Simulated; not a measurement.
Values for one crystal, relaxed and computed with HSE06 in a plane-wave PAW code; other levels are named.

| Item | Value |
|---|---|
| Volume per atom | 17.52 Å³ |
| Band gap | 3.82 eV (indirect) |
| Pressure derivative B′ | 4.0 |
| Smallest direct gap on the standard path | 4.87 eV |
| Conduction-band minimum | at X (3 equivalent valleys) |
| Valence-band maximum | at Γ |
| Bulk modulus (Birch–Murnaghan fit) | 80.1 GPa |

Question: Which compound is it?
A) LiH, rock salt
B) TePb, rock salt
C) MgS, rock salt
D) Mg2Si, fluorite or antifluorite type

Answer: C, MgS, rock salt

Space group Fm-3m (rock salt). The cell was relaxed with HSE06 under the symmetry of its start. The volume moved by -30 % from the start of the relaxation. The hybrid was solved on a coarse mesh, the path and, where they were found, the r²SCAN edge points; its band edges are the extreme levels among these.

Potentials: the later of the program's two PAW sets.
